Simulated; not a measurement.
SrHfO3 (cubic perovskite)

```
SrHfO3
1.0
    4.06824     0.00000     0.00000
    0.00000     4.06824     0.00000
    0.00000     0.00000     4.06824
Sr Hf O
1 1 3
Cartesian
  2.03412   2.03412   2.03412
  0.00000   0.00000   0.00000
  0.00000   2.03412   0.00000
  2.03412   0.00000   0.00000
  0.00000   0.00000   2.03412
```

All values below come from LDA (plane waves to 420 eV, PAW, scalar-relativistic). Harmonic phonons by density-functional perturbation theory on a 6×6×6 k mesh, in cm⁻¹; i marks imaginary ones, q is in fractions of the reciprocal vectors of the cell shown, and the three acoustic modes at Γ are left out. The non-analytic (LO-TO) term is not included, so polar modes at Γ have their transverse values. Spin-orbit coupling is left out, though Hf is heavy. SrHfO3 is run without spin polarisation. SrHfO3 was relaxed with its symmetry unable to fall.

**Question.** Does any mode at Γ, X = (0.5, 0.0, 0.0), M = (0.5, 0.5, 0.0), R = (0.5, 0.5, 0.5) come out imaginary?

**Answer.** Unstable at this level: the lowest mode is 187i cm⁻¹ at R = (0.5, 0.5, 0.5). SrHfO3 is measured in this form, so the imaginary mode is a miss of this level unless the crystal transforms on cooling or is held by pressure.

**Question.** Predict the phonon wavenumbers at Γ, X = (0.5, 0.0, 0.0), M = (0.5, 0.5, 0.0), R = (0.5, 0.5, 0.5).

**Answer.** 
| q | wavenumbers (cm⁻¹) |
|---|---|
| Γ | 69i (×3), 100 (×3), 178 (×3), 614 (×3) |
| X = (0.5, 0.0, 0.0) | 47 (×2), 60 (×2), 148, 149 (×2), 161, 183, 239 (×2), 373, 606 (×2), 826 |
| M = (0.5, 0.5, 0.0) | 174i, 34i (×2), 66, 105, 169 (×2), 241 (×2), 303 (×2), 391, 600, 680, 866 |
| R = (0.5, 0.5, 0.5) | 187i (×3), 70 (×3), 236 (×3), 368 (×3), 670 (×2), 893 |
